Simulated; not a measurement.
Question: CaCd$_{2}$Sb$_{2}$ in space group P-3m1 (No. 164; Ca on 1a, Cd on 2d, Sb on 2d) is relaxed with plane-wave PAW r²SCAN. What lattice parameters of the conventional cell result?

Answer: a = 4.681 Å, c = 7.626 Å.

Question: Give the free coordinates with the occupied sites.

Answer: In one choice of origin and axes:

| atom | site | symmetry | x | y | z |
|---|---|---|---|---|---|
| Ca | 1a | -3m. | 0.0000 | 0.0000 | 0.0000 |
| Cd | 2d | 3m. | 0.6667 | 0.3333 | 0.3700 |
| Sb | 2d | 3m. | 0.3333 | 0.6667 | 0.2381 |

Question: Is it a metal or does it have a gap at this level?

Answer: A gap of 0.52 eV, indirect.

The first step of the workflow began from a Materials Project structure, measured or hypothetical; the Crystallography Open Database files this formula in space group No. 164, but the cells were not matched. Its standing as an ambient phase is unchecked. The cell was relaxed with r²SCAN under the symmetry of its start; whether a distortion lowers the energy is not shown. Scalar-relativistic: spin–orbit coupling is off unless named, which matters more the heavier the elements.

Potentials: the later of the program's two PAW sets.
